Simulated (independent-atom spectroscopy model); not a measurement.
## X-ray reflectivity of Sn / HfN / Zr / PbS / SiC

Calculated: specular X-ray reflectivity by Parratt recursion with Névot-Croce roughness and Henke factors; no beam divergence or background; θ is the grazing angle of incidence, not 2θ. Photon energy 6930.3 eV; layers from the top.

```tsv
layer	density (g/cm³)	thickness (nm)	roughness of its top (nm)
Sn	6.36	6.75	0.81
HfN	12.56	27.8	0.3
Zr	6.2	47.1	0.48
PbS	7.54	9.73	0.48
SiC	3.21	substrate	0.89
```

| θ (°) | log₁₀ R |
| --- | --- |
| 0.06 | -0.02 |
| 0.07 | -0.02 |
| 0.08 | -0.02 |
| 0.09 | -0.03 |
| 0.1 | -0.03 |
| 0.11 | -0.03 |
| 0.12 | -0.04 |
| 0.13 | -0.04 |
| 0.14 | -0.05 |
| 0.15 | -0.05 |
| 0.16 | -0.05 |
| 0.17 | -0.06 |
| 0.18 | -0.06 |
| 0.19 | -0.06 |
| 0.2 | -0.07 |
| 0.21 | -0.07 |
| 0.22 | -0.08 |
| 0.23 | -0.08 |
| 0.24 | -0.09 |
| 0.25 | -0.09 |
| 0.26 | -0.10 |
| 0.27 | -0.10 |
| 0.28 | -0.11 |
| 0.29 | -0.12 |
| 0.3 | -0.12 |
| 0.31 | -0.13 |
| 0.32 | -0.14 |
| 0.33 | -0.15 |
| 0.34 | -0.15 |
| 0.35 | -0.16 |
| 0.36 | -0.17 |
| 0.37 | -0.19 |
| 0.38 | -0.20 |
| 0.39 | -0.21 |
| 0.4 | -0.23 |
| 0.41 | -0.25 |
| 0.42 | -0.27 |
| 0.43 | -0.29 |
| 0.44 | -0.32 |
| 0.45 | -0.35 |

The reflectivity stays below one half from 0.44° on. Away from its ends the grid shows no minima deeper than 0.02 in log₁₀ R, and log₁₀ R is -0.4 at 0.45°.
